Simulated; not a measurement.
BaTe:
Space group Fm-3m (No. 225); a = 6.8664 Å, b = 6.8664 Å, c = 6.8664 Å, α = 90.00°, β = 90.00°, γ = 90.00°

| atom | site | symmetry | x | y | z |
|---|---|---|---|---|---|
| Ba | 4a | m-3m | 0.0000 | 0.0000 | 0.0000 |
| Te | 4b | m-3m | 0.5000 | 0.5000 | 0.5000 |
(The calculation used a cell of 2 atoms; values per cell refer to that cell.)

Relaxed with DFT-LDA with PAW potentials. Indices refer to the conventional cell of Fm-3m, a = b = c = 6.8664 Å, α = β = γ = 90.00°.

Problem. Simulate the powder diffraction pattern (Ag Kα, λ = 0.560885 Å; lines above 1 %) up to 2θ = 30°.

Solution. Simulated powder pattern, Ag Kα, λ = 0.560885 Å (kinematic, ideal powder, no thermal factors, no anomalous dispersion; the 30 strongest lines at most, above 1 %, up to 2θ = 30°):

| 2θ (°) | d (Å) | I/Imax (%) | hkl |
|---|---|---|---|
| 9.37 | 3.433 | 100 | (200) |
| 13.27 | 2.428 | 83 | (220) |
| 16.27 | 1.982 | 32 | (222) |
| 18.81 | 1.717 | 16 | (400) |
| 21.05 | 1.535 | 46 | (420) |
| 23.08 | 1.402 | 35 | (422) |
| 26.72 | 1.214 | 11 | (440) |
| 28.37 | 1.144 | 23 | (442)+(600) |
| 29.94 | 1.086 | 15 | (620) |

The cell was relaxed with LDA under the symmetry of its start; of distortions, only those at the zone centre were tested. Scalar-relativistic: spin–orbit coupling is off unless named, which matters more the heavier the elements.

Potentials: the later of the program's two PAW sets.
